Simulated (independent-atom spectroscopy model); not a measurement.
Calculated: specular X-ray reflectivity by Parratt recursion with Névot-Croce roughness and Henke factors; no beam divergence or background; θ is the grazing angle of incidence, not 2θ. Photon energy 8047.8 eV (λ = 1.5406 Å).

**Question.** A film of MgF₂ lies on SiO₂ (density 2.2 g/cm³, roughness 0.67 nm). What thickness, density and surface roughness give this curve?

| θ (°) | log₁₀ R |
| --- | --- |
| 0.08 | 0.00 |
| 0.11 | 0.00 |
| 0.14 | -0.01 |
| 0.17 | -0.01 |
| 0.2 | -0.01 |
| 0.23 | -0.08 |
| 0.26 | -0.62 |
| 0.29 | -1.25 |
| 0.32 | -1.22 |
| 0.35 | -1.62 |
| 0.38 | -1.99 |
| 0.41 | -1.90 |
| 0.44 | -1.98 |
| 0.47 | -2.29 |
| 0.5 | -2.55 |
| 0.53 | -2.46 |
| 0.56 | -2.46 |
| 0.59 | -2.67 |
| 0.62 | -2.94 |
| 0.65 | -2.94 |
| 0.68 | -2.86 |
| 0.71 | -2.96 |
| 0.74 | -3.19 |
| 0.77 | -3.33 |
| 0.8 | -3.24 |
| 0.83 | -3.23 |
| 0.86 | -3.37 |
| 0.89 | -3.58 |
| 0.92 | -3.60 |
| 0.95 | -3.52 |
| 0.98 | -3.55 |
| 1.01 | -3.71 |
| 1.04 | -3.86 |
| 1.07 | -3.82 |
| 1.1 | -3.77 |
| 1.13 | -3.84 |
| 1.16 | -4.00 |
| 1.19 | -4.08 |
| 1.22 | -4.03 |
| 1.25 | -4.01 |
| 1.28 | -4.10 |
| 1.31 | -4.23 |
| 1.34 | -4.27 |
| 1.37 | -4.22 |
| 1.4 | -4.23 |
| 1.43 | -4.32 |
| 1.46 | -4.43 |
| 1.49 | -4.43 |
| 1.52 | -4.40 |
| 1.55 | -4.43 |
| 1.58 | -4.52 |
| 1.61 | -4.60 |
| 1.64 | -4.59 |
| 1.67 | -4.57 |
| 1.7 | -4.61 |
| 1.73 | -4.70 |
| 1.76 | -4.75 |
| 1.79 | -4.74 |
| 1.82 | -4.73 |
| 1.85 | -4.79 |

**Answer.** The curve was made with thickness 30.5 nm, density 2.79 g/cm³ and roughness 0.13 nm. In a fit the fringe spacing fixes the thickness, the fringe contrast, and the critical angle where the film's is the higher one, the density, and the decay at high angle the roughness. Three successive clear minima on this grid, from 1.34° to 1.61°, give λ/(2Δsin θ) ≈ 33 nm without a refraction correction.
